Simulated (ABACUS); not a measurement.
A self-consistent single point of GaN (P6_3mc, 4 atoms in the cell; from Materials Project mp-804).

```
GaN
1.0
    3.18893     0.00000     0.00000
   -1.59447     2.76169     0.00000
    0.00000     0.00000     5.19236
Ga N
2 2
Direct
  0.66667   0.33333   0.49908
  0.33333   0.66667   0.99908
  0.66667   0.33333   0.87592
  0.33333   0.66667   0.37592
```

All values come from this method and carry its errors: PBE-D3(zero damping), PseudoDojo 0.5 standard norm-conserving PBE (tails mended) pseudopotentials (plane waves; ABACUS).

ABACUS settings:

* **KPT**: Gamma 10 10 5 0 0 0
* **basis_type**: pw
* **ecutwfc**: 84 Ry
* **smearing_method**: fixed
* **vdw_method**: d3_0
* **potentials**: PseudoDojo 0.5 standard norm-conserving PBE (tails mended)
* **symmetry**: 1
* **symmetry_prec**: 1e-05
* **ks_solver**: dav
* **scf_nmax**: 100
* **scf_thr**: 1.0e-09 Ry
* **mixing_type**: pulay

Problem. Estimate, at this level of theory: pressure and dispersion energy.

Solution. The run gave:

- Pressure = 2.36 GPa
- Dispersion energy = -0.695 eV

For comparison: a first run (DFT, PBE, plane waves, PseudoDojo 0.5 standard norm-conserving PBE (tails mended) pseudopotentials) was changed to give this one (vdw_method: default → d3_0), and from it to this one the pressure goes from 5.34 to 2.36 GPa and the largest force goes from 0.007 to 0.022 eV/Å.

The structure comes from a collection of computed structures, made at another level of theory; the collection holds predicted forms beside known ones.

Cost on one core: around 50 core-seconds (rough).

“Tails mended”: in these copies of the files the far tail of each local potential was reset to the Coulomb form.
